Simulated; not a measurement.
The relaxed structure here is a generated cell of GaSb: the first start was made by a random draw of sites in a space group, and the end was not matched to a known phase here, so it may be hypothetical. Known forms of GaSb include space group No. 216.

A relaxed structure of GaSb. The numbers are results of PBEsol (plane waves to 420 eV, PAW, scalar-relativistic), not measurements.

```xyz
2
Lattice="4.6818 0.0000 0.0000 -2.3409 4.0546 0.0000 0.0000 0.0000 2.9996" Properties=species:S:1:pos:R:3 pbc="T T T"
Ga     2.3409     1.3515     0.0000
Sb     0.0000     0.0000     0.0000
```

Task: Find the space group and the Wyckoff positions (tolerance 0.01 Å).

Result: Space group P-6m2 (No. 187); a = b = 4.682 Å, c = 3.000 Å, α = β = 90.00°, γ = 120.00°

| atom | site | symmetry | x | y | z |
|---|---|---|---|---|---|
| Ga | 1e | -6m2 | 0.6667 | 0.3333 | 0.0000 |
| Sb | 1a | -6m2 | 0.0000 | 0.0000 | 0.0000 |

Task: Give the shortest distances between elements (the closest pairs, up to four, under 3.6 Å).

Result: Ga–Sb 2.70 Å; Ga–Ga 3.00 Å; Sb–Sb 3.00 Å.

```yaml
volume_per_atom: 28.47 Å³
density: 5.58 g/cm³
band_gap: zero (metallic)
Density of states at the Fermi level: about 0.35 states/eV/atom (0.05 eV Fermi–Dirac broadening, 12×12×15 k-mesh)
```

No spin polarisation in the result.

The run could not lose the symmetry of its start, so the end can be a saddle point.

All atoms sit on sites fixed by symmetry, so only the cell could relax.
